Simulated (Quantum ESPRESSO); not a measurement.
Field gradients of KCaCl3 from PBE PAW (JTH datasets; density from pw.x of a modified build of Quantum ESPRESSO, gradients reconstructed from it by a script). The input of pw.x:

```
&CONTROL
  calculation = 'scf'
  prefix = 'x'
  pseudo_dir = './pseudo'
  outdir = './out'
  tprnfor = .true.
/
&SYSTEM
  ibrav = 0
  nat = 10
  ntyp = 3
  ecutwfc = 50
  ecutrho = 200
  occupations = 'fixed'
  nbnd = 44
/
&ELECTRONS
  conv_thr = 1e-11
/
ATOMIC_SPECIES
K 39.098 K.GGA_PBE-JTH.UPF
Ca 40.078 Ca.GGA_PBE-JTH.UPF
Cl 35.450 Cl.GGA_PBE-JTH.UPF
CELL_PARAMETERS angstrom
    3.617119866400     2.088345128557     6.854863000000
   -3.617119866400     2.088345128557     6.854863000000
   -0.000000000000    -4.176690257114     6.854863000000
ATOMIC_POSITIONS crystal
K      0.142350000000     0.142350000000     0.142350000000
K      0.857650000000     0.857650000000     0.857650000000
Ca     0.341043000000     0.341043000000     0.341043000000
Ca     0.658957000000     0.658957000000     0.658957000000
Cl     0.296370000000     0.939460000000     0.535740000000
Cl     0.703630000000     0.060540000000     0.464260000000
Cl     0.535740000000     0.296370000000     0.939460000000
Cl     0.464260000000     0.703630000000     0.060540000000
Cl     0.939460000000     0.535740000000     0.296370000000
Cl     0.060540000000     0.464260000000     0.703630000000
K_POINTS automatic
4 4 4 0 0 0
```
Geometry: a computed entry of the Materials Project; it was not checked against measured cells. It is KCaCl3 in R-3; whether this form has been observed was not checked. Stability against distortions was not tested.

Vzz is the sum of three terms, each taken along its main axis: the smooth valence density, the ions (nucleus and frozen core) with the augmentation charges of all other spheres, and the all-electron minus smooth density in the atom's own sphere. The split hangs on the datasets.  Cores are frozen. Against all-electron runs on small test molecules, this scheme's |Vzz| missed by −3 to −9 % on Cl.

```json
[
 {"site": "Cl (atoms 5, 6, 7, 8, 9, 10)", "smooth valence density": "0.132", "ions and other spheres": "-0.147", "own sphere": "(withheld)", "Vzz (a.u.)": "(withheld)"}
]
```

**Question.** Fill in the missing entries.

**Answer.** 
- Cl (atoms 5, 6, 7, 8, 9, 10), own sphere: -0.252
- Cl (atoms 5, 6, 7, 8, 9, 10), Vzz (a.u.): -0.267
